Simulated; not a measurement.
Input file for the program:

Input:
```yaml
crystal:
  lattice:
    - [5.8153218047, 0.0, 0.0]
    - [0.0, 5.8153218047, 0.0]
    - [0.0, 0.0, 5.8153218047]
  atoms:
    - { symbol: Sn, position: [0.0, 0.0, 0.5] }
    - { symbol: Sn, position: [0.5, 0.0, 0.0] }
    - { symbol: Sn, position: [0.0, 0.5, 0.0] }
    - { symbol: As, position: [0.2838582291, 0.7161417709, 0.2838582291] }
    - { symbol: As, position: [0.7161417709, 0.7161417709, 0.7161417709] }
    - { symbol: As, position: [0.7161417709, 0.2838582291, 0.2838582291] }
    - { symbol: As, position: [0.2838582291, 0.2838582291, 0.7161417709] }
kpoints:
  mp_grid: { grid: [5, 5, 5] }
  band_path:
    path:
      - [[0.0, 0.0, 0.0], [0.0, 0.5, 0.0], [0.5, 0.5, 0.0], [0.0, 0.0, 0.0], [0.5, 0.5, 0.5], [0.0, 0.5, 0.0]]  # Γ-X-M-Γ-R-X
      - [[0.5, 0.5, 0.5], [0.5, 0.5, 0.0]]  # R-M
      - [VBM, CBM]
    npoints: 18
hamiltonian:
  xc: r2scan
  pseudopotentials: { paw: { folder: ./paw }, kind: paw }
scf:
  n_extra_bands: 14
  convergence: { dr2_threshold: 0.0000000001 }
  occupations: { method: fixed }
checkpoint: { write: static.run }
output:
  forces: true
  stress: true
  eigenvalues: true
  cutoff_correction: 700 eV
  dos:
    e_range: [-15.0, 12.0]
    de: 0.05
    nscf_kmesh: { grid: [7, 7, 7] }
    projected: { site_lists: { cell: [As, Sn] } }
```

Output (shortened):

```
Pseudopotential: Sn, paw, valence charge 14
Pseudopotential: As, paw, valence charge 15
Functional definition: r2SCAN
Crystal: 7 atoms, lattice volume = 196.662 Å³
Basis set: ecut = 500 eV, 4945 PW (Γ), exchange–correlation on 180×180×180 points (64 copies of the dense FFT grid, shifted against one another)
Bands: 65, of which v1, the nominal top of the filled ones, is band 51 counted from 1 (50 counted from 0)
Symmetry: 24 space group operations
Space group: P-43m (ITA 215), of the structure as read, at distance tolerance 5.8e-5 Å
k-points: 10 of 125 (time reversal used)
iter 1 solved again at ethr=1.18e-3 eV; its pass at ethr=3.10e-3 eV (dr2=1.20e0 eV) is discarded
SCF iter   1: F=—  HF=-37574.828091 eV  |F-HF|=—  |Δ(HF+E_count)|=         —  Δρ=2.62e-2  dr2=1.21e0  dr2_τ=1.40e-2  ethr=1.18e-3  ⟨swp⟩=1.0  Hψ=2828  notcnv=0  defer=104
preconditioner: auto → Resta (q_TF=auto, 2.446 Å⁻¹)
SCF iter   2: F=—  HF=-37574.886473 eV  |F-HF|=—  |Δ(HF+E_count)|=   5.84e-2  Δρ=1.60e-2  dr2=4.49e-1  dr2_τ=2.77e-3  ethr=1.18e-3  ⟨swp⟩=2.0  Hψ=598  notcnv=0  defer=115
SCF iter   3: F=—  HF=-37574.943424 eV  |F-HF|=—  |Δ(HF+E_count)|=   5.70e-2  Δρ=2.33e-3  dr2=1.74e-2  dr2_τ=3.49e-4  ethr=4.40e-4  ⟨swp⟩=3.0  Hψ=1111  notcnv=0  defer=112
SCF iter   4: F=—  HF=-37574.932640 eV  |F-HF|=—  |Δ(HF+E_count)|=   1.08e-2  Δρ=1.15e-3  dr2=2.36e-3  dr2_τ=2.49e-5  ethr=1.71e-5  ⟨swp⟩=3.0  Hψ=1129  notcnv=0  defer=117
SCF iter   5: F=—  HF=-37574.933522 eV  |F-HF|=—  |Δ(HF+E_count)|=   8.82e-4  Δρ=1.63e-4  dr2=6.69e-5  dr2_τ=2.33e-6  ethr=2.31e-6  ⟨swp⟩=2.0  Hψ=756  notcnv=0  defer=117
SCF iter   6: F=—  HF=-37574.933550 eV  |F-HF|=—  |Δ(HF+E_count)|=   2.77e-5  Δρ=5.98e-5  dr2=6.71e-6  dr2_τ=1.27e-7  ethr=6.56e-8  ⟨swp⟩=2.0  Hψ=1083  notcnv=0  defer=102
SCF iter   7: F=—  HF=-37574.933532 eV  |F-HF|=—  |Δ(HF+E_count)|=   1.74e-5  Δρ=1.77e-5  dr2=7.77e-7  dr2_τ=1.16e-8  ethr=6.58e-9  ⟨swp⟩=2.0  Hψ=1160  notcnv=0  defer=77
SCF iter   8: F=—  HF=-37574.933533 eV  |F-HF|=—  |Δ(HF+E_count)|=   2.22e-7  Δρ=4.37e-6  dr2=4.41e-8  dr2_τ=3.35e-10  ethr=7.62e-10  ⟨swp⟩=2.0  Hψ=883  notcnv=0  defer=77
SCF iter  10: F=-37574.933533 eV  HF=-37574.933533 eV  |F-HF|=4.37e-11  |Δ(HF+E_count)|=   1.00e-9  Δρ=1.80e-7  dr2=7.69e-11  dr2_τ=7.65e-13  ethr=1.00e-12  ⟨swp⟩=12.5  Hψ=3995  notcnv=0
SCF 1 converged in 10 iterations: F = -37574.933533 eV  dr2 = 7.69e-11
NSCF: frozen V_eff on 20 k-points
NSCF: frozen V_eff on 20 k-points
NSCF: frozen V_eff on 20 k-points
NSCF: frozen V_eff on 12 k-points
NSCF: frozen V_eff on 14 k-points
NSCF: frozen V_eff on 14 k-points
NSCF: frozen V_eff on 7 k-points
NSCF: frozen V_eff on 14 k-points
NSCF: frozen V_eff on 14 k-points
NSCF: frozen V_eff on 4 k-points
NSCF: frozen V_eff on 11 k-points
NSCF: frozen V_eff on 4 k-points
NSCF: frozen V_eff on 129 k-points
NSCF: frozen V_eff on 20 k-points
SCF converged after 10 iterations
Free energy (F): -37574.933533 eV
Harris-Foulkes:  -37574.933533 eV  (|F-HF|=4.37e-11)
Internal energy: -37574.933533 eV  (E = F + TS)
E sigma→0 (E₀):  -37574.933533 eV
Estimated correction to a cutoff of 700 eV: -0.004639 eV
Fermi energy:    7.481793 eV
--- Per-component energies (eV) ---
  E_band       = -1486.608767
  E_kinetic    = 887.780355
  E_local      = -12338.605602  (includes V_loc(G=0)·N_el)
  E_nonlocal   = -1139.049682
  E_hartree    = 6566.440208
  E_xc         = -607.090284
  E_vxc        = -564.141725  (∫ρ·V_xc dr)
  E_paw        = -21285.022142  (= ΣΔE_a)
  E_vpaw       = -1498.313692  (= ΣTr[D̂ρ^β])
  E_aug_tail   = 0.000380  (compensation charges beyond the density's cutoff)
  E_vtau       = 32.840741  (kinetic-family band-sum trace: ∫τ·v_τ [+ j·A + Jᵃ·Aᵃ] dr)
  E_ewald      = -9655.763152
  E_core_change = -3.623614  (= ΣΔE_core)
  E_smearing   =  0.000000  (= −TS)
  E_closure    =  0.000000  (closes the sum)
  Σ components = -37574.933533   (vs F -37574.933533, Δ=0.00e0)
  [band-id]    e_kinetic+e_local+e_nonlocal+2·e_hartree+e_vxc+e_vpaw+e_augmentation_tail+e_vtau = -1486.608810   (vs E_band -1486.608767, Δ=-4.30e-5)
--- Forces (eV/Å), atoms counted from 1 ---
  atom   1  Sn     0.00000000     0.00000000     0.00000000
  atom   2  Sn     0.00000000     0.00000000     0.00000000
  atom   3  Sn     0.00000000     0.00000000     0.00000000
  atom   4  As     0.00019275    -0.00019275     0.00019275
  atom   5  As    -0.00019275    -0.00019275    -0.00019275
  atom   6  As    -0.00019275     0.00019275     0.00019275
  atom   7  As     0.00019275     0.00019275    -0.00019275
  max |Σ_I F_I| component: 2.51e-16 eV/Å
--- Stress (GPa, compression-positive) ---
        0.001763       0.000000       0.000000
        0.000000       0.001763       0.000000
        0.000000       0.000000       0.001763
  P = ⅓ Tr σ = 0.0018 GPa (0.018 kbar)
--- Band table (eV; the first three rows and the last of 10) ---
  k-point 0: bands = ["-28.2644", "-28.2644", "-28.2637", "-28.2637", "-28.2637", "-28.2621", "-28.2621", "-28.2621", "-28.2333", "-28.2333", "-28.2333", "-28.2331", "-28.2331", "-28.2310", "-28.2310", "-28.2310", "-28.2215", "-28.2188", "-28.2188", …
  k-point 1: bands = ["-28.2643", "-28.2642", "-28.2638", "-28.2636", "-28.2636", "-28.2623", "-28.2622", "-28.2622", "-28.2333", "-28.2333", "-28.2333", "-28.2332", "-28.2331", "-28.2310", "-28.2310", "-28.2310", "-28.2214", "-28.2189", "-28.2188", …
  k-point 2: bands = ["-28.2642", "-28.2639", "-28.2638", "-28.2634", "-28.2634", "-28.2627", "-28.2624", "-28.2624", "-28.2333", "-28.2332", "-28.2332", "-28.2332", "-28.2331", "-28.2311", "-28.2311", "-28.2311", "-28.2212", "-28.2191", "-28.2188", …
  k-point 9: bands = ["-28.2636", "-28.2636", "-28.2635", "-28.2633", "-28.2633", "-28.2630", "-28.2630", "-28.2630", "-28.2331", "-28.2331", "-28.2331", "-28.2331", "-28.2331", "-28.2312", "-28.2312", "-28.2312", "-28.2209", "-28.2190", "-28.2190", …
```

Cost: about 4 core-minutes (a rough figure) on shared cores.

The first step of the workflow began from a Materials Project structure, measured or hypothetical; the Crystallography Open Database copy checked does not list it. Whether it is the stable phase at ambient conditions was not checked. Symmetry was held in the r²SCAN relaxation; whether a distortion lowers the energy is not shown. Spin–orbit coupling is left out wherever it is not named.

Potentials: the earlier of the program's two PAW sets. The files were generated under PBE; for other functionals the program regenerates the frozen cores, and for LDA and PBEsol the local potential too.

The program is a plane-wave DFT code.
